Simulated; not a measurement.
Data:

Li$_{2}$O:
```
CELL_PARAMETERS angstrom
      0.00000     2.31301     2.31301
      2.31301     0.00000     2.31301
      2.31301     2.31301     0.00000
ATOMIC_POSITIONS crystal
  O  0.00000 0.00000 0.00000
  Li 0.25000 0.25000 0.25000
  Li 0.75000 0.75000 0.75000
```

This is the PBE-relaxed structure.

Q: All from DFT-PBE with PAW potentials, unless another level is named. Give the Bader charges.

A: O -1.71, Li +0.86 e.

Space group Fm-3m (anti-fluorite). Symmetry was held in the PBE relaxation.

Potentials: the later of the program's two PAW sets.
